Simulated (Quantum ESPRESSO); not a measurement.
Field gradients of Mg(BC)2 from PBE PAW (JTH datasets; density from pw.x of a modified build of Quantum ESPRESSO, gradients reconstructed from it by a script), 20 Ha, k-mesh 5×3×8 through Γ:

```xyz
10
Lattice="4.6148 0.0000 0.0000 0.0000 7.1789 0.0000 0.0000 0.0000 2.7653" Properties=species:S:1:pos:R:3 pbc="T T T"
Mg     2.3074     3.5894     1.3827
Mg     0.0000     0.0000     0.0000
B      4.0769     5.2379     1.3827
B      0.5379     1.9410     1.3827
B      1.7695     5.5304     0.0000
B      2.8452     1.6485     0.0000
C      3.6248     1.5818     1.3827
C      0.9900     5.5971     1.3827
C      1.3174     2.0076     0.0000
C      3.2973     5.1712     0.0000
```
The geometry is a computed Materials Project entry, not a measured one. It is Mg(BC)2 in Pnnm; whether this form has been observed was not checked. Stability against distortions was not tested. Forces on the atoms reach 0.12 eV/Å at this level.

Vzz is the sum of three terms, each taken along its main axis: the smooth valence density, the ions (nucleus and frozen core) with the augmentation charges of all other spheres, and the all-electron minus smooth density in the atom's own sphere. The split hangs on the datasets.  Cores are frozen. Against all-electron runs on small test molecules, this scheme's |Vzz| missed by +19 % on B, +9 % on C. Mg had no test against all-electron runs.

| site | smooth valence density | ions and other spheres | own sphere | Vzz (a.u.) |
|---|---|---|---|---|
| Mg (atoms 1, 2) | 0.148 | -0.143 | (withheld) | (withheld) |
| B (atoms 3, 4, 5, 6) | 0.675 | -0.475 | (withheld) | (withheld) |
| C (atoms 7, 8, 9, 10) | 0.452 | -0.322 | (withheld) | (withheld) |

Task: Complete the blanks.

Result: 
- Mg (atoms 1, 2), own sphere: 0.131
- Mg (atoms 1, 2), Vzz (a.u.): 0.137
- B (atoms 3, 4, 5, 6), own sphere: 0.169
- B (atoms 3, 4, 5, 6), Vzz (a.u.): 0.369
- C (atoms 7, 8, 9, 10), own sphere: 0.156
- C (atoms 7, 8, 9, 10), Vzz (a.u.): 0.287
